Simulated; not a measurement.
## AcPtSi in the BaPtSb-type structure

Method: PBEsol, scalar-relativistic; no spin polarisation; PAW, 600 eV, 8×8×8 k-mesh, Gaussian smearing of 0.05 eV; PAW files: the program's generated set soft_2.

```xyz
3
Lattice="4.2132 0.0000 0.0000 -2.1066 3.6488 0.0000 0.0000 0.0000 4.5521" Properties=species:S:1:pos:R:3 pbc="T T T"
Ac    0.0000    0.0000    0.0000
Pt    2.1066    1.2163    2.2761
Si    0.0000    2.4325    2.2761
```

The structure was built from a prototype; whether the compound forms in it isn't claimed.

Cell and atoms are those of this level's equilibrium.

The cell has space group P-6m2 (read at 0.01 Å). In it the stress is -0.02, -0.02, 0.04, 0.00, 0.00, 0.00 GPa and the largest force component 0.000 eV/Å. Each change below starts from this cell, without further relaxation. Stress is in GPa, positive in compression, in the order xx, yy, zz, yz, xz, xy; energies are counted from the cell above and are free energies with the smearing's entropy, which match forces and stress in a metal.

Question: What happens when atom 1 (Ac) is moved by 0.12 Å along y?

Answer: The energy changes by 20.6 meV per cell, and the force on it along the shift is -0.342 eV/Å (−F/u = 2.85 eV/Å²). Stress: -0.66, 0.87, 0.28, 0.00, 0.00, 0.00.
```tsv
atom	Fx (eV/Å)	Fy	Fz
Ac1	0.000	-0.342	0.000
Pt2	0.000	0.052	0.000
Si3	0.000	0.290	0.000
```
In a harmonic crystal the energy would rise by −½F·u = ½ × 2.85 × 0.12² eV = 20.5 meV, which matches.

Question: A single strain component, atoms carried along, gave the stress -3.28, -1.90, -1.34, 0.00, 0.00, 0.00. Which component, and about how large?

Answer: An engineering strain of 2 % in xx; the energy changes by 14.9 meV per cell.

No spin–orbit coupling, a notable omission for heavy elements. The cell is a metal with an odd number of electrons, and spin polarisation wasn't tried.

Cost: 3 timed runs behind this (PBEsol single point; inputs of 3 atoms) took 21 to 50 s of wall time each, on 4 threads (processor not recorded). Launch command: `dft run input.yaml --threads 4 --pin off --max-ram 4096MiB --backend cpu --events-out ev --progress --plain --runs-dir out`. The program was a development build.
